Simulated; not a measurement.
**RbClO$_{4}$: do energies and stresses tell the same story?**

The calculation used an electronic-structure code, DFT PBEsol, scalar-relativistic, plane waves, PAW.

Settings: cutoff 420 eV, Γ-centred mesh 6×6×6 on the computed 6-atom cell, Gaussian smearing of 0.02 eV; no spin polarisation.

Relaxed cell: F-43m, a = 7.646 Å, b = 7.646 Å, c = 7.646 Å, α = 90.00°, β = 90.00°, γ = 90.00°, 6 atoms in the primitive cell. Whether it is the stable form of this composition wasn't checked.

Energies at zero smearing and pressures from the stress tensor, at volumes with shape and atoms relaxed:
| V (Å³/atom) | E − E(first) (meV/atom) | P (GPa) |
| --- | --- | --- |
| 17.505 | 0.00 | 0.986 |
| 18.064 | -2.41 | 0.416 |
| 18.623 | -3.11 | -0.035 |
| 19.182 | -2.31 | -0.391 |
| 19.740 | -0.47 | -0.670 |

Task: Check P = −dE/dV between neighbouring volumes, and get the bulk modulus from the pressures alone.

Result: With 1 eV/Å³ = 160.2 GPa:
```json
{"middle V (Å³/atom)": "17.785", "−ΔE/ΔV (GPa)": "0.691", "mean P (GPa)": "0.701"}
{"middle V (Å³/atom)": "18.343", "−ΔE/ΔV (GPa)": "0.202", "mean P (GPa)": "0.191"}
{"middle V (Å³/atom)": "18.902", "−ΔE/ΔV (GPa)": "-0.231", "mean P (GPa)": "-0.213"}
{"middle V (Å³/atom)": "19.461", "−ΔE/ΔV (GPa)": "-0.525", "mean P (GPa)": "-0.530"}
```

The two differ by 0.018 GPa at most. The mean of two end pressures misses the average over a step by about ΔV² P″/12, up to 0.011 GPa here; with that taken off 0.020 GPa remains. Around V = 18.623 Å³/atom, the two neighbours give B = −V ΔP/ΔV = 18.623 × 0.807 / 1.117 = 13.5 GPa, against B0 = 13.6 GPa from the Birch–Murnaghan fit of the energies.

Cost: 6 runs of about 2.5 core-minutes in all, on Intel Xeon Platinum 8124M (Skylake/Cascade Lake) (shared hosts).